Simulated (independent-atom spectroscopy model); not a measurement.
Simulated: angle-resolved photoelectron peak ratio of a uniform film on a substrate, with effective attenuation lengths from TPP-2M inelastic mean free paths (nominal band gaps) corrected for elastic scattering by the single-scattering albedo, Dirac-Hartree-Slater cross sections, magic-angle geometry in the dipole approximation. Angles are from the surface normal. Film AlAs (3.62 g/cm³) on Si (2.33 g/cm³), photon energy 9251.7 eV, peaks As 2s (film) and Si 1s (substrate).

Attenuation lengths: 12.0 nm for the film peak in the film, 11.6 nm for the substrate peak in the film and 12.1 nm in the substrate.

**Question.** The model is R = R∞·[1 − exp(−d/(L_f cos θ))]/exp(−d/(L_s cos θ)), with L_f and L_s the lengths of the film and substrate peaks in the film, and R∞ = 0.6148 the ratio of the two bulk signals. How thick is the film?

```
emission angle (°)  film/substrate ratio
                 0                 0.150
                10                 0.153
                20                 0.161
                30                 0.177
                40                 0.204
                45                 0.223
                50                 0.250
                55                 0.287
```

**Answer.** d = 2.6 nm. At normal emission 1 − exp(−d/L_f) = 0.195 and exp(−d/L_s) = 0.798, which gives R ≈ 0.150.
